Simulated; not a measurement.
Clean, relaxed (110) surface of BaTiO₃, space group Pm-3m (No. 221) (top face towards +c; atoms held fixed, by place in the list: 1, 2, 3, 4, 5):

```yaml
crystal:
  lattice:
    - [3.96987, 0.00000, 0.00000]
    - [0.00000, 5.61424, 0.00000]
    - [0.00000, 0.00000, 22.61424]
  atoms:
    - { symbol: Ba, position: [0.50000, 0.00000, 0.37587] }
    - { symbol: Ti, position: [0.00000, 0.50000, 0.37587] }
    - { symbol: O, position: [0.50000, 0.50000, 0.37587] }
    - { symbol: O, position: [0.00000, 0.25000, 0.43793] }
    - { symbol: O, position: [0.00000, 0.75000, 0.43793] }
    - { symbol: Ba, position: [0.50000, 0.50000, 0.49647] }
    - { symbol: Ti, position: [0.00000, 0.00000, 0.49872] }
    - { symbol: O, position: [0.50000, 0.00000, 0.50114] }
    - { symbol: O, position: [0.00000, 0.75055, 0.56845] }
    - { symbol: O, position: [0.00000, 0.24945, 0.56845] }
    - { symbol: Ba, position: [0.50000, 0.00000, 0.61758] }
    - { symbol: Ti, position: [0.00000, 0.50000, 0.62066] }
    - { symbol: O, position: [0.50000, 0.50000, 0.63885] }
```

Computed with DFT PBEsol, scalar-relativistic, plane waves, PAW. Cutoff 420 eV; k points 7×5×1 on the computed 13-atom cell (Γ-centred); Gaussian smearing, width 0.05 eV; no spin polarisation. A dipole correction removes the field between periodic images along c.

With the adsorbate the run is spin-polarised, so any moments that the slab's own atoms take up count into E_ads.

Cu (atom) is adsorbed on the top face, one adsorbate per 22.3 Å², and relaxed from 2 starting sites (fractions of a and b). The adsorption energy is E(slab + adsorbate) − E(slab) − E(free adsorbate, spin-polarised where open-shell). Heights count from the highest slab atom after relaxation. Δφ is the top face's. Δp counts per cell along +c. Bonded neighbours lie within 1.25 times the sum of covalent radii (1.35 for H) and, on that scale, within 12 % of the closest. With the adsorbate the cell is lengthened along c to keep the vacuum.

```csv
start,ends at,E_ads (eV),height (Å),shortest contact,Δφ (eV),Δp (e·Å)
"top (O) at (0.50, 0.50)","(0.50, 0.50), 5 bonded neighbours (Ba and O and Ti)",-2.50,1.88,Cu–O 1.99 Å,+2.01,-0.247
"hollow (Ti-Ba-Ba) at (0.00, 0.83)","(0.00, 0.71), 3 bonded neighbours (Ba and Ti)",-3.21,2.06,Cu–Ti 2.52 Å,+1.10,-0.137
```

Among the sites tried, the lowest end comes from the hollow (Ti-Ba-Ba) at (0.00, 0.83) start; other sites may lie lower.

Each end is the local minimum or symmetric point that its start leads to. The slab is only 5.6 Å thick, so the energies aren't converged with thickness.

Spin polarisation was left out for Ba3Ti3O7 (a zero moment there is imposed), and a magnetic state may lie lower.

Wall-clock times, where recorded: PBEsol cell relaxation (5 atoms), 26 s on one thread; PBEsol single point, 54 s on one thread; PBEsol relaxation (3 runs, 13 to 14 atoms), 3 to 14 min each on 2 threads. They ran on various Arm Neoverse and Intel Xeon processors (where recorded). Launch command of the longest: `dft run input.yaml --threads 2 --pin off --max-ram 5120MiB --backend cpu --events-out ev --progress --plain --runs-dir out`. Each time covers all that its run computed. Some hosts were shared, and the program was a development build.
